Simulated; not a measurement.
A run. Input:

Input:
```yaml
crystal:
  lattice:
    - [5.6847673691, 0.0, 0.0]
    - [-2.8423836846, 4.9231529563, 0.0]
    - [0.0, 0.0, 4.6193208598]
  atoms:
    - { symbol: Ti, position: [0.1706276509, 0.3412553019, 0.75] }
    - { symbol: Ti, position: [0.8293723491, 0.6587446981, 0.25] }
    - { symbol: Ti, position: [0.8293723491, 0.1706276509, 0.25] }
    - { symbol: Ti, position: [0.1706276509, 0.8293723491, 0.75] }
    - { symbol: Ti, position: [0.6587446981, 0.8293723491, 0.75] }
    - { symbol: Ti, position: [0.3412553019, 0.1706276509, 0.25] }
    - { symbol: Ga, position: [0.6666666667, 0.3333333333, 0.75] }
    - { symbol: Ga, position: [0.3333333333, 0.6666666667, 0.25] }
kpoints:
  mp_grid: { grid: [8, 8, 9] }
  band_path:
    path:
      - [[0.0, 0.0, 0.0], [0.5, 0.0, 0.0], [0.3333333333, 0.3333333333, 0.0], [0.0, 0.0, 0.0], [0.0, 0.0, 0.5], [0.5, 0.0, 0.5], [0.3333333333, 0.3333333333, 0.5], [0.0, 0.0, 0.5]]  # Γ-M-K-Γ-A-L-H-A
      - [[0.5, 0.0, 0.5], [0.5, 0.0, 0.0]]  # L-M
      - [[0.3333333333, 0.3333333333, 0.5], [0.3333333333, 0.3333333333, 0.0]]  # H-K
    npoints: 12
hamiltonian:
  xc: r2scan
  pseudopotentials: { kind: paw }
scf:
  n_extra_bands: 16
  convergence: { dr2_threshold: 0.0000000001 }
  occupations: { method: gaussian, width: 0.1 }
checkpoint: { write: metal.run }
output:
  forces: true
  stress: true
  eigenvalues: true
  cutoff_correction: 700 eV
  dos:
    e_range: [-15.0, 12.0]
    de: 0.05
    nscf_kmesh: { grid: [13, 13, 14] }
    projected: { site_lists: { cell: [Ga, Ti] } }
```

Output (shortened):

```
Pseudopotential: Ti, paw, valence charge 12
Pseudopotential: Ga, paw, valence charge 13
Functional definition: r2SCAN
Crystal: 8 atoms, lattice volume = 129.281 Å³
Basis set: ecut = 500 eV, 3335 PW (Γ), exchange–correlation on 180×180×144 points (64 copies of the dense FFT grid, shifted against one another)
Bands: 65, of which v1, the nominal top of the filled ones, is band 49 counted from 1 (48 counted from 0)
Symmetry: 24 space group operations
Space group: P63/mmc (ITA 194), of the structure as read, at distance tolerance 5.1e-5 Å
k-points: 50 of 576
SCF iter   1: F=—  HF=-22609.483774 eV  |F-HF|=—  |Δ(HF+E_count)|=         —  Δρ=1.66e-2  dr2=3.59e-1  dr2_τ=6.44e-2  ethr=1.77e-3  ⟨swp⟩=5.8  Hψ=12759  notcnv=0
preconditioner: auto → Kerker (q_TF=auto, 2.605 Å⁻¹)
SCF iter   2: F=—  HF=-22609.631342 eV  |F-HF|=—  |Δ(HF+E_count)|=   1.48e-1  Δρ=5.31e-3  dr2=3.01e-2  dr2_τ=3.26e-3  ethr=3.66e-4  ⟨swp⟩=2.2  Hψ=6006  notcnv=0  defer=436
SCF iter   3: F=—  HF=-22609.633679 eV  |F-HF|=—  |Δ(HF+E_count)|=   2.34e-3  Δρ=3.03e-3  dr2=7.84e-3  dr2_τ=4.84e-4  ethr=3.07e-5  ⟨swp⟩=2.0  Hψ=4072  notcnv=0  defer=436
SCF iter   4: F=—  HF=-22609.636685 eV  |F-HF|=—  |Δ(HF+E_count)|=   3.01e-3  Δρ=1.12e-3  dr2=1.08e-3  dr2_τ=1.11e-4  ethr=8.00e-6  ⟨swp⟩=2.0  Hψ=4070  notcnv=0  defer=436
SCF iter   5: F=—  HF=-22609.637280 eV  |F-HF|=—  |Δ(HF+E_count)|=   5.95e-4  Δρ=2.76e-4  dr2=7.85e-5  dr2_τ=2.09e-6  ethr=1.10e-6  ⟨swp⟩=2.0  Hψ=4072  notcnv=0  defer=436
SCF iter   6: F=—  HF=-22609.637329 eV  |F-HF|=—  |Δ(HF+E_count)|=   4.92e-5  Δρ=6.49e-5  dr2=3.64e-6  dr2_τ=1.68e-7  ethr=8.01e-8  ⟨swp⟩=2.1  Hψ=4153  notcnv=0  defer=436
SCF iter   7: F=—  HF=-22609.637396 eV  |F-HF|=—  |Δ(HF+E_count)|=   6.67e-5  Δρ=1.32e-5  dr2=2.90e-7  dr2_τ=6.57e-9  ethr=3.72e-9  ⟨swp⟩=2.0  Hψ=4185  notcnv=0  defer=436
SCF iter   8: F=—  HF=-22609.637396 eV  |F-HF|=—  |Δ(HF+E_count)|=   1.26e-7  Δρ=4.19e-6  dr2=4.17e-8  dr2_τ=7.68e-10  ethr=2.96e-10  ⟨swp⟩=2.0  Hψ=4070  notcnv=0  defer=436
SCF iter  11: F=-22609.637396 eV  HF=-22609.637396 eV  |F-HF|=3.64e-12  |Δ(HF+E_count)|=  1.09e-11  Δρ=7.98e-8  dr2=5.82e-12  dr2_τ=5.87e-13  ethr=1.00e-12  ⟨swp⟩=9.0  Hψ=12488  notcnv=0
SCF 1 converged in 11 iterations: F = -22609.637396 eV  dr2 = 5.82e-12
NSCF: frozen V_eff on 111 k-points
NSCF: frozen V_eff on 168 k-points
SCF converged after 11 iterations
Free energy (F): -22609.637396 eV
Harris-Foulkes:  -22609.637396 eV  (|F-HF|=3.64e-12)
Internal energy: -22609.614814 eV  (E = F + TS)
E sigma→0 (E₀):  -22609.626105 eV
Entropy (-TS):   -0.022583 eV (-2.823 meV/atom)
Estimated correction to a cutoff of 700 eV: -0.018462 eV
Fermi energy:    13.600252 eV
--- Per-component energies (eV) ---
  E_band       = -964.021047
  E_kinetic    = 1873.324040
  E_local      = -8000.188040  (includes V_loc(G=0)·N_el)
  E_nonlocal   = 895.334824
  E_hartree    = 3526.066515
  E_xc         = -686.458037
  E_vxc        = -922.614642  (∫ρ·V_xc dr)
  E_paw        = -10344.413454  (= ΣΔE_a)
  E_vpaw       = -1923.783316  (= ΣTr[D̂ρ^β])
  E_aug_tail   = 0.000449  (compensation charges beyond the density's cutoff)
  E_vtau       = 61.772535  (kinetic-family band-sum trace: ∫τ·v_τ [+ j·A + Jᵃ·Aᵃ] dr)
  E_ewald      = -9870.454226
  E_core_change = -2.826883  (= ΣΔE_core)
  E_smearing   = -0.022583  (= −TS)
  E_closure    = 0.000000  (closes the sum)
  Σ components = -22609.637396   (vs F -22609.637396, Δ=0.00e0)
  [band-id]    e_kinetic+e_local+e_nonlocal+2·e_hartree+e_vxc+e_vpaw+e_augmentation_tail+e_vtau = -964.021122   (vs E_band -964.021047, Δ=-7.46e-5)
--- Forces (eV/Å), atoms counted from 1 ---
  atom   1  Ti     0.00000000    -0.00007240     0.00000000
  atom   2  Ti     0.00000000     0.00007240     0.00000000
  atom   3  Ti     0.00006270    -0.00003620     0.00000000
  atom   4  Ti    -0.00006270     0.00003620     0.00000000
  atom   5  Ti     0.00006270     0.00003620     0.00000000
  atom   6  Ti    -0.00006270    -0.00003620     0.00000000
  atom   7  Ga     0.00000000     0.00000000     0.00000000
  atom   8  Ga     0.00000000     0.00000000     0.00000000
  max |Σ_I F_I| component: 1.74e-18 eV/Å
--- Stress (GPa, compression-positive) ---
       -0.000641       0.000000       0.000000
        0.000000      -0.000641       0.000000
        0.000000       0.000000      -0.002020
  P = ⅓ Tr σ = -0.0011 GPa (-0.011 kbar)
--- Band table (eV; the first three rows and the last of 50) ---
  k-point 0: bands = ["-45.3875", "-45.2818", "-45.2738", "-45.2738", "-45.2234", "-45.2234", "-20.8652", "-20.8634", "-20.7237", "-20.7107", "-20.7107", "-20.6500", "-20.6500", "-20.6408", "-20.6408", "-20.4786", "-20.3890", "-20.3890", "-20.3258", …
  k-point 1: bands = ["-45.3843", "-45.2850", "-45.2723", "-45.2723", "-45.2249", "-45.2249", "-20.8637", "-20.8593", "-20.7426", "-20.7426", "-20.7164", "-20.6655", "-20.6655", "-20.5988", "-20.5988", "-20.4731", "-20.3825", "-20.3825", "-20.3398", …
  k-point 2: bands = ["-45.3752", "-45.2942", "-45.2679", "-45.2679", "-45.2292", "-45.2292", "-20.8595", "-20.8508", "-20.7804", "-20.7804", "-20.7026", "-20.7026", "-20.6918", "-20.5324", "-20.5324", "-20.4572", "-20.3799", "-20.3711", "-20.3711", …
  k-point 49: bands = ["-45.3058", "-45.3051", "-45.2865", "-45.2706", "-45.2497", "-45.2468", "-20.7878", "-20.7748", "-20.7215", "-20.7060", "-20.6684", "-20.6421", "-20.5539", "-20.5448", "-20.5343", "-20.5209", "-20.4418", "-20.4325", "-20.3432", …
```

Cost: very roughly 5 core-minutes on shared cores.

Space group P6_3/mmc. The first step of the workflow began from a Materials Project structure, measured or hypothetical; the Crystallography Open Database files this formula in space group No. 194, but the cells were not matched. Whether it is the stable phase at ambient conditions was not checked. The r²SCAN relaxation kept the symmetry of its start; its stability against distortions is not shown here. No spin polarisation was allowed. Scalar-relativistic: spin–orbit coupling is off unless named, which matters more the heavier the elements.

Potentials: the later of the program's two PAW sets.

The program is a plane-wave DFT code.
